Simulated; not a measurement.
## How hard is it to compress?

A short materials screen. Bulk modulus and its pressure derivative give the pressure that a small compression needs; a soft, simple solid makes a sensitive pressure gauge, a stiff one a good anvil or seat.

The reference row is NaCl. Hydrostatic compression by 3 % of the volume (V₀/V = 1.0309), no change of phase.

Data:

Methods, by column: B₀, B₀′: r²SCAN, Birch–Murnaghan fit of energy against volume; volume per atom: r²SCAN, relaxed cell.

Working rules: linear estimate = B₀ × compression; P = (B₀/B₀′)[(V₀/V)^B₀′ − 1]; modulus under load = B₀ + B₀′P; relative pressure = P/P_ref.

| crystal | B₀ (GPa) | B₀′ | V (Å³/atom) | linear estimate (GPa) | Murnaghan pressure (GPa) | modulus there (GPa) | pressure (relative) |
|---|---|---|---|---|---|---|---|
| La3InN (anti-perovskite) | 68.8 | 3.8 | 27.14 | 2.1 | 2.220 | 77.2 | 2.5 |
| NaCl (rock salt), reference | 27.5 | 4.7 | 22.04 | 0.83 | 0.8997 | 31.7 | 1.00 |
| Ti2Ga (P6₃/mmc, hP6) | 128 | 4.0 | 15.96 | 3.8 | 4.142 | 145 | 4.6 |
| Pb4SnS5 (I4/mmm, tI20) | 55.8 | 5.0 | 26.26 | 1.7 | 1.834 | 65.0 | 2.0 |
| RbLuS2 (R-3m, hR4) | 48.7 | 4.4 | 26.13 | 1.5 | 1.586 | 55.7 | 1.76 |
| LaS (rock salt) | 84.0 | 4.4 | 25.52 | 2.5 | 2.735 | 96.0 | 3.0 |
| NbSi (rock salt) | 155 | 4.0 | 16.95 | 4.7 | 5.016 | 175 | 5.6 |

Started from generated or typed cells, with no claim that the phase is known: NbSi (rock salt). Runs started from generated or typed cells of the structure named: NaCl. Whether these are the forms stable at ambient conditions was not checked: La3InN (anti-perovskite); Ti2Ga (P6₃/mmc, hP6); RbLuS2 (R-3m, hR4); LaS (rock salt). No claim is made that these are known or stable phases: Pb4SnS5 (I4/mmm, tI20). Spin–orbit coupling is left out unless named.

Worked example:

Arithmetic for LaS (rock salt):

1. linear estimate: 84.0 × 3/100 = 2.5 GPa
2. P = (84.0/4.4) × (1.0309^4.4 − 1) = 2.735 GPa
3. modulus there: 84.0 + 4.4 × 2.735 = 96.0 GPa
4. relative pressure: 2.735/0.8997 = 3.0

Arithmetic for NaCl:

linear estimate: 27.5 × 3/100 = 0.83 GPa; P = (27.5/4.7) × (1.0309^4.7 − 1) = 0.8997 GPa; modulus there: 27.5 + 4.7 × 0.8997 = 31.7 GPa.

Result:

Ranking by relative pressure, highest first: NbSi (rock salt) (5.6 ± 0.28), Ti2Ga (P6₃/mmc, hP6) (4.6 ± 0.23), LaS (rock salt) (3.0 ± 0.15), La3InN (anti-perovskite) (2.5 ± 0.12), Pb4SnS5 (I4/mmm, tI20) (2.0 ± 0.10), RbLuS2 (R-3m, hR4) (1.76 ± 0.089), NaCl (1.00 ± 0.050). The ± follows from allowances picked for this note (B₀ 5 %, B₀′ 0.4), carried to first order and added in quadrature, each row's own inputs moving alone; ≈ joins neighbours closer than their two ± added in quadrature.

The usual expectation is that B₀ falls with volume per atom (a modulus is an energy per volume, so compact lattices are stiff). These rows show that weakly (rank correlation −0.46 over 7 rows); without NaCl it is −0.71.

Caveats:

B₀′ is the least certain number of such a fit, often by half a unit. Where several phases of a formula are at hand, those over 0.1 eV/atom above the lowest were not drawn (by r²SCAN where it compared them, else by the largest value; a layered or molecular lowest phase counts only with a dispersion term); other phases could lie lower still. Each row is the phase named, which need not be the stable one under ambient conditions. The rows are a sample and no shortlist: familiar crystals first, some related and some not, whatever their agreement with measurement; tables with many equal figures were not kept. Limits of the draw: no layered crystals, B₀′ of 2 to 8; no unfamiliar magnets, and cubic perovskites only if shown or known to be stable. As a rule kept out of such tables: 4f compounds, open-shell compounds run without a Hubbard term, cells found unstable in the tests at hand, cells close to a higher symmetry, and runs set to a pressure or over 12 % in volume from the crystal's fullest run.
